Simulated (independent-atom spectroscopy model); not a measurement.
**X-ray reflectivity of W / In / InP**

Calculated: specular X-ray reflectivity by Parratt recursion with Névot-Croce roughness and Henke factors; no beam divergence or background; θ is the grazing angle of incidence, not 2θ. Photon energy 8047.8 eV; layers from the top.

```
layer  density (g/cm³)  thickness (nm)  roughness of its top (nm)
    W            18.52            3.24                       0.79
   In             7.04            25.5                       0.99
  InP             4.81       substrate                        0.9
```

(θ (°), log₁₀ R): (0.080, -0.01), (0.110, -0.02), (0.140, -0.02), (0.170, -0.03), (0.200, -0.04), (0.230, -0.05), (0.260, -0.06), (0.290, -0.07), (0.320, -0.09), (0.350, -0.13), (0.380, -0.25), (0.410, -0.33), (0.440, -0.42), (0.470, -0.55), (0.500, -0.60), (0.530, -0.66), (0.560, -0.79), (0.590, -0.91), (0.620, -0.96), (0.650, -1.02), (0.680, -1.15), (0.710, -1.29), (0.740, -1.37), (0.770, -1.43), (0.800, -1.53), (0.830, -1.68), (0.860, -1.82), (0.890, -1.89), (0.920, -1.96), (0.950, -2.09), (0.980, -2.26), (1.010, -2.41), (1.040, -2.49), (1.070, -2.57), (1.100, -2.72), (1.130, -2.92), (1.160, -3.08), (1.190, -3.15), (1.220, -3.24), (1.250, -3.41)

The reflectivity stays below one half from 0.41° on. Away from its ends the grid shows no minima deeper than 0.02 in log₁₀ R, and log₁₀ R is -3.4 at 1.25°.
